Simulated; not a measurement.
HgPd:
Space group P4/mmm (No. 123); a = 3.073 Å, b = 3.073 Å, c = 3.810 Å, α = 90.00°, β = 90.00°, γ = 90.00°

```csv
atom,site,symmetry,x,y,z
Hg,1a,4/mmm,0.0000,0.0000,0.0000
Pd,1d,4/mmm,0.5000,0.5000,0.5000
```

Relaxed with plane-wave PAW PBE. Indices refer to the conventional cell of P4/mmm, a = b = 3.0730 Å, c = 3.8101 Å, α = β = γ = 90.00°.

Problem. Simulate the powder diffraction pattern (Fe Kα, λ = 1.93735 Å; lines above 1 %) up to 2θ = 90°.

Solution. Simulated powder pattern, Fe Kα, λ = 1.93735 Å (kinematic, ideal powder, no thermal factors, no anomalous dispersion; the 30 strongest lines at most, above 1 %, up to 2θ = 90°):

```csv
2θ (°),d (Å),I/Imax (%),hkl
29.46,3.810,7.0,(001)
36.75,3.073,8.3,(100)
47.78,2.392,100,(101)
52.95,2.173,37,(110)
61.13,1.905,12,(002)
61.75,1.888,4.5,(111)
73.49,1.619,2.9,(102)
78.17,1.536,13,(200)
85.10,1.432,21,(112)
85.65,1.425,2.1,(201)
89.64,1.374,2.0,(210)
```

The workflow started from an entry of the Crystallography Open Database (COD). Its standing as an ambient phase is unchecked. The cell was relaxed with PBE under the symmetry of its start; whether a distortion lowers the energy is not shown. The run is not spin-polarised. Axis ratios of metals converge slowly with the k-mesh, so a and c are less sure than the volume. Spin–orbit coupling is left out wherever it is not named.

Potentials: the later of the program's two PAW sets.
